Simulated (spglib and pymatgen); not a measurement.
Ba(MgP)$_{2}$: one structure

Ba(MgP)2: trigonal, a = 4.3743 Å, b = 4.3743 Å, c = 7.6267 Å, α = 90.00°, β = 90.00°, γ = 120.00°.

Give the spacings of the planes (233) and (230) and the angle between them.

d(233) = 0.822 Å, d(230) = 0.869 Å, angle between normals 18.9°; both lie in the zone [-3 2 0].

Give the spacings of the planes (-2 -1 3) and (3 3 -1) and the angle between them.

d(-2 -1 3) = 1.248 Å, d(3 3 -1) = 0.726 Å, angle between normals 154.0°; both lie in the zone [-8 7 -3].

Compute d for (031) and (133) and their interplanar angle.

d(031) = 1.246 Å, d(133) = 0.971 Å, angle between normals 18.7°; both lie in the zone [6 1 -3].

Coordinates from mp-8278 of the Materials Project (computed, not measured). Analysis: spglib and pymatgen, 0.01 Å.
